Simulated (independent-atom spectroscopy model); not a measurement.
# HoCo₂: calculated X-ray and electron spectroscopy data

Density 10.41 g/cm³ (from a DFT-relaxed cell); formula mass 283 g/mol; mass fractions Ho 58.3 %, Co 41.7 %.

**X-ray optical constants.** Calculated from Henke scattering factors for independent atoms, n = 1 − δ + iβ; rough below about 100 eV and near edges. The attenuation length counts photoabsorption alone, and no critical angle is given where β exceeds 0.3 δ.

```tsv
hν (eV)	δ	β	attenuation length (μm)	critical angle (°)
91.84	5.158e-02	4.992e-02	0.0215	–
183.3	2.206e-02	1.667e-02	0.0323	–
191	2.082e-02	1.489e-02	0.0347	–
843	1.397e-03	9.288e-04	0.126	–
1253.6	7.374e-04	2.787e-04	0.282	–
2984.3	1.983e-04	3.969e-05	0.833	1.14
4510.8	8.671e-05	9.211e-06	2.37	0.755
6930.3	3.507e-05	1.981e-06	7.18	0.480
7520	2.860e-05	1.477e-06	8.88	0.433
17479.3	6.087e-06	3.460e-07	16.3	0.200
24500	3.089e-06	9.712e-08	41.5	0.142
```

The total electron density is 2.68 per Å³.

**Electron mean free paths.** Calculated: TPP-2M for λ, Dirac partial waves of free atoms for elastic scattering, and the effective attenuation length L = λ(1 − 0.738 ω), ω being the single-scattering albedo. The TPP-2M gap parameter is set to 0, which shortens the paths if the solid is an insulator. Both formulas are extrapolated above 2 keV.

TPP-2M valence count per formula unit: 27; free-electron plasmon energy 28.7 eV.

| energy (eV) | inelastic λ (nm) | elastic (nm) | transport (nm) | albedo | attenuation length (nm) |
| --- | --- | --- | --- | --- | --- |
| 500 | 0.918 | 0.495 | 1.77 | 0.342 | 0.686 |
| 535 | 0.961 | 0.513 | 1.88 | 0.338 | 0.721 |
| 700 | 1.16 | 0.588 | 2.40 | 0.325 | 0.880 |
| 779 | 1.25 | 0.622 | 2.69 | 0.317 | 0.957 |
| 1200 | 1.72 | 0.782 | 4.34 | 0.283 | 1.36 |
| 5000 | 5.31 | 1.78 | 28.7 | 0.156 | 4.70 |
| 8000 | 7.85 | 2.40 | 57.8 | 0.120 | 7.16 |
| 10000 | 9.46 | 2.77 | 80.5 | 0.105 | 8.73 |

**X-ray fluorescence.** Calculated with the Sherman equation for a thick sample under monochromatic light: primary fluorescence only, ideal detector. Only a fixed set of main lines is modelled (Kα, Kβ; from Sc Lℓ, Lη, Lα, Lβ1-4,6,15, Lγ1-3; from Gd Mα and Mβ, which are rough), and Siegbahn partners within 80 eV are merged at their weighted mean. Lines under 1 keV or 0.3 % are left out.

Conditions: 12 keV photons, incidence 45°, take-off 45° from the surface.

```csv
energy (keV),assignment,relative intensity,depth (μm)
1.348,"Ho Mα1,2",0.56,0.23
5.943,Ho Lℓ,1.8,1.9
6.716,"Ho Lα1,2",50.5,2.3
6.790,Ho Lη,0.80,2.3
6.925,"Co Kα1,2",100.0,2.3
7.471,Ho Lβ4,5.1,2.5
7.526,Ho Lβ1,34.5,2.6
7.635,Ho Lβ6,0.58,2.6
7.649,"Co Kβ1,3",15.1,2.6
7.653,Ho Lβ3,7.2,2.6
7.910,"Ho Lβ2,15",6.9,1.8
8.757,Ho Lγ1,3.8,1.6
9.072,"Ho Lγ2,3",1.8,1.5
```

The depth is the 1/e sampling depth of each line in this geometry.
